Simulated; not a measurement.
Relaxed FeS2 (marcasite type, space group Pnnm):

```yaml
crystal:
  lattice:
    - [4.36748, 0.00000, 0.00000]
    - [0.00000, 5.33315, 0.00000]
    - [0.00000, 0.00000, 3.34441]
  atoms:
    - { symbol: Fe, position: [0.50000, 0.50000, 0.50000] }
    - { symbol: Fe, position: [0.00000, 0.00000, 0.00000] }
    - { symbol: S, position: [0.70718, 0.87443, 0.50000] }
    - { symbol: S, position: [0.20718, 0.62557, 0.00000] }
    - { symbol: S, position: [0.79282, 0.37443, 0.00000] }
    - { symbol: S, position: [0.29282, 0.12557, 0.50000] }
```

The numbers are results of PBEsol (plane waves to 420 eV, PAW, scalar-relativistic), not measurements. k mesh 6×5×8 (Γ-centred), Fermi-Dirac smearing 0.05 eV. FeS2 is run without spin polarisation. FeS2 was relaxed with its symmetry unable to fall. Relaxed FeS2 has the space group of a phase filed in the COD or a table of measured cells, and wasn't matched to it further.

One atom of the cell was then moved (with its periodic images), all else fixed, and the forces (eV/Å) came out as:

| atom | Fx | Fy | Fz |
|---|---|---|---|
| Fe1 | -2.196 | -5.149 | 0.000 |
| Fe2 | -0.424 | -0.853 | 0.000 |
| S3 | 4.097 | 8.543 | 0.000 |
| S4 | -0.820 | 0.164 | 0.000 |
| S5 | 0.264 | -1.270 | 0.000 |
| S6 | -0.922 | -1.435 | 0.000 |

### Question
Which atom was moved, and by which vector (Å)?

### Answer
S3, by (-0.15, -0.32, 0.00), 0.35 Å in all.

(For displaced atoms, the force is minus the slope of the energy, and its curvature is a force constant, which sets phonon frequencies.)
